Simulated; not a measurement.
Ga:
```
Ga
1.0
    2.70077     0.00000     0.00000
    0.00000     3.25995     0.00000
   -1.34160     0.00000     3.92908
Ga
2
Direct
  0.86178   0.25000   0.23283
  0.13822   0.75000   0.76717
```

Relaxed with LDA. Special points in fractions of this cell's reciprocal vectors: Γ (0.000, 0.000, 0.000); Z (0.000, 0.500, 0.000); D (0.000, 0.500, 0.500); B (0.000, 0.000, 0.500); A (-0.500, 0.000, 0.500); E (-0.500, 0.500, 0.500); C2 (-0.500, 0.500, 0.000); Y2 (-0.500, 0.000, 0.000).

**Question.** List the band energies nearest the Fermi level at these points for LDA (plane waves, PAW).

**Answer.** In eV from the Fermi level; about four levels below and three above (degenerate sets whole), none deeper than 8.9 eV; points with the same levels are listed once.

```csv
k,below,above
Γ,-2.30 -1.56,1.50 5.52 9.94
Z,-8.23 -8.23,1.64 1.64 2.61 2.61
D,-6.31 -6.31 -4.73 -4.73,11.41 11.41 12.35 12.35
B,–,3.87 4.81 6.07
A,-6.29 -5.41 -1.60,0.10 6.18 6.73
E,-2.94 -2.94 -1.78 -1.78,2.05 2.05 4.57 4.57
C2,-2.93 -2.93 -1.83 -1.83,2.03 2.03 4.71 4.71
Y2,-6.28 -5.47 -1.53,0.13 6.25 6.78
```

Space group P2_1/m. The workflow started from a Materials Project entry (that database holds measured and hypothetical structures alike); the Crystallography Open Database files this formula in space group No. 63, but the cells were not matched. It is not the phase usual at ambient conditions (space group No. 64). The cell lies within 0.08 Å of space group Cmcm, so the lower symmetry may be a remainder of the relaxation. Symmetry was held in the LDA relaxation; whether a distortion lowers the energy is not shown. Spin–orbit coupling is left out wherever it is not named.

Potentials: the earlier of the program's two PAW sets. The files were generated under PBE; for other functionals the program regenerates the frozen cores, and for LDA and PBEsol the local potential too.
